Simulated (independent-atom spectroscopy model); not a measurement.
Simulated ion backscattering from a thin film (Rutherford cross sections with L'Ecuyer screening, mean atomic weights, no energy loss or resonances); ideal resolution, and atoms about as light as the ion give no peak. Conditions: 0.2 MeV ¹H ions, scattering angle 170°.

Task: Which composition gives this spectrum?

```csv
energy (keV),relative intensity
186.8,47.9
195.6,100.0
```

In this model the signal per atom, relative to the largest, is 0.160 for the peak at 186.8, 1.00 for the peak at 195.6.

A. Hf₃Ni₇
B. HfNi₂
C. HfNi₃
D. HfNi

Result: C. Assignments: 186.8 Ni, 195.6 Hf. Intensity over signal per atom gives Ni 47.9/0.160 ≈ 300, Hf 100.0/1.00 ≈ 100, in the ratio 3 : 1.
